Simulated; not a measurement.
K$_{2}$O:
```xyz
3
Lattice="0.0000 3.2390 3.2390 3.2390 0.0000 3.2390 3.2390 3.2390 0.0000" Properties=species:S:1:pos:R:3 pbc="T T T"
K      1.6195     1.6195     1.6195
K      4.8586     4.8586     4.8586
O      0.0000     0.0000     0.0000
```

x, y and z are the axes in which the lattice vectors are written.

**Question.** Give the high-frequency dielectric tensor and the Born effective charge tensors of the independent atoms from DFPT, plane-wave PAW PBE.

**Answer.** 
ε∞:
```
3.18  0.00  0.00
0.00  3.18  0.00
0.00  0.00  3.18
```
Z* of atom 1 (K), rows: field, columns: displacement, in e:
```
0.99  0.00  0.00
0.00  0.99  0.00
0.00  0.00  0.99
```
Z* of atom 3 (O), rows: field, columns: displacement, in e:
```
-1.99   0.00   0.00
 0.00  -1.99   0.00
 0.00   0.00  -1.99
```

Static charges for comparison (Bader): K1 +0.74, O3 -1.48 e. Born charges measure polarisation by displacement and can exceed these by far.

Space group Fm-3m (anti-fluorite). The PBE relaxation kept the symmetry of its start.

Potentials: the later of the program's two PAW sets.
